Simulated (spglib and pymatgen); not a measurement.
Space group Pca2₁ (No. 29); a = 5.2834 Å, b = 5.0747 Å, c = 5.1011 Å, α = 90.00°, β = 90.00°, γ = 90.00°

```tsv
atom	site	symmetry	x	y	z
Zr	4a	1	0.4697	0.7335	0.2491
O	4a	1	0.2701	0.4633	0.0008
O	4a	1	0.6350	0.0674	0.1061
```

Question: List the strongest reflections for neutron radiation (λ = 1.5401 Å).

Answer: Simulated powder pattern, neutron, λ = 1.5401 Å (kinematic, ideal powder, no thermal factors, coherent scattering alone; the 30 strongest lines at most, above 1 %, up to 2θ = 90°):

| 2θ (°) | I/Imax (%) | hkl |
|---|---|---|
| 30.02 | 100 | (111) |
| 35.15 | 16 | (002) |
| 38.37 | 14 | (210) |
| 39.35 | 24 | (120) |
| 39.50 | 31 | (012) |
| 42.40 | 60 | (211) |
| 43.30 | 19 | (121) |
| 49.63 | 83 | (202) |
| 49.77 | 76 | (220) |
| 50.69 | 95 | (022) |
| 53.01 | 35 | (212) |
| 53.11 | 26 | (221) |
| 53.77 | 22 | (122) |
| 55.14 | 18 | (310) |
| 58.26 | 46 | (311) |
| 59.92 | 56 | (113) |
| 60.17 | 72 | (131) |
| 65.17 | 27 | (203) |
| 65.44 | 13 | (230) |
| 66.22 | 14 | (032) |
| 68.05 | 14 | (213) |
| 74.09 | 33 | (410) |
| 74.74 | 13 | (040) |
| 77.01 | 36 | (014) |
| 77.25 | 25 | (140) |
| 80.93 | 17 | (331) |
| 84.73 | 29 | (412) |
| 86.86 | 14 | (214) |
| 87.80 | 21 | (142) |
| 88.81 | 34 | (332) |

Coordinates from mp-556605 of the Materials Project (computed, not measured). Analysis: spglib and pymatgen, 0.01 Å.
